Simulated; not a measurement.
InTe (rock salt, Fm-3m) at seven volumes, the unnamed program at the PBE level (PAW), scaled uniformly. One row is withheld.

```
V (Å³/atom)  P (GPa)
-----------  -------
28.256          4.77
29.188          2.90
30.119          1.31
31.051          0.00
31.982             ?
32.914         -2.00
33.845         -2.76
```

Task: Fit the shown pressures and predict the withheld one.

Result: P = (3/2)B₀(x^(7/2) − x^(5/2))[1 + (3/4)(B′ − 4)(x − 1)] with x = (V₀/V)^(2/3). Least squares on the six rows gives V₀ = 31.054 Å³/atom, B₀ = 39.8 GPa, B′ = 5.04. At V = 31.982, x = 0.9806 and P = -1.09 GPa. The run itself gave -1.09 GPa.

The workflow started from an entry of the Crystallography Open Database (COD). Whether it is the stable phase at ambient conditions was not checked. The PBE relaxation kept the symmetry of its start; its stability against distortions is not shown here. Spin–orbit coupling is left out wherever it is not named.

Potentials: the later of the program's two PAW sets.
